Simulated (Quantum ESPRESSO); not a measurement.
Field gradients of CsCNO from a PBE PAW density (pw.x of a modified build of Quantum ESPRESSO, JTH datasets) with the all-electron reconstruction of Petrilli and co-workers. The input of pw.x:

```
&CONTROL
  calculation = 'scf'
  prefix = 'x'
  pseudo_dir = './pseudo'
  outdir = './out'
  tprnfor = .true.
/
&SYSTEM
  ibrav = 0
  nat = 8
  ntyp = 4
  ecutwfc = 50
  ecutrho = 200
  occupations = 'fixed'
  nbnd = 28
/
&ELECTRONS
  conv_thr = 1e-11
/
ATOMIC_SPECIES
Cs 132.905 Cs.GGA_PBE-JTH.UPF
C 12.011 C.GGA_PBE-JTH.UPF
N 14.007 N.GGA_PBE-JTH.UPF
O 15.999 O.GGA_PBE-JTH.UPF
CELL_PARAMETERS angstrom
   -4.045830000000     3.333575000000     3.342575000000
    4.045830000000    -3.333575000000     3.342575000000
    4.045830000000     3.333575000000    -3.342575000000
ATOMIC_POSITIONS crystal
Cs     0.249190000000     0.249190000000     0.000000000000
Cs     0.249190000000     0.749190000000     0.500000000000
C      0.749400000000     0.001050000000     0.248350000000
C      0.752700000000     0.501050000000     0.751650000000
N      0.751040000000     0.128820000000     0.122220000000
N      0.006600000000     0.628820000000     0.877780000000
O      0.750470000000     0.870940000000     0.379530000000
O      0.491410000000     0.370940000000     0.620470000000
K_POINTS automatic
5 5 5 0 0 0
```
Geometry: a computed entry of the Materials Project; it was not checked against measured cells. It is CsCNO in Ima2; whether this form has been observed was not checked. Stability against distortions was not tested. Forces on the atoms reach 0.34 eV/Å at this level.

Vzz is the sum of three terms, each taken along its main axis: the smooth valence density, the ions (nucleus and frozen core) with the augmentation charges of all other spheres, and the all-electron minus smooth density in the atom's own sphere. The split hangs on the datasets.  Cores are frozen. Against all-electron runs on small test molecules, this scheme's |Vzz| missed by +9 % on C, under 1 % on N, −2 to +6 % on O. Cs had no test against all-electron runs. Spin–orbit coupling is left out, a limit on Cs. Where η passes 0.9 the sign of Vzz means little.

```csv
site,smooth valence density,ions and other spheres,own sphere,Vzz (a.u.)
"C (atoms 3, 4)",-1.845,1.660,(withheld),(withheld)
"N (atoms 5, 6)",-0.753,0.724,(withheld),(withheld)
"O (atoms 7, 8)",-0.352,0.659,(withheld),(withheld)
```

What belongs in the gaps?


- C (atoms 3, 4), own sphere: -0.254
- C (atoms 3, 4), Vzz (a.u.): -0.439
- N (atoms 5, 6), own sphere: -0.167
- N (atoms 5, 6), Vzz (a.u.): -0.196
- O (atoms 7, 8), own sphere: 0.858
- O (atoms 7, 8), Vzz (a.u.): 1.165
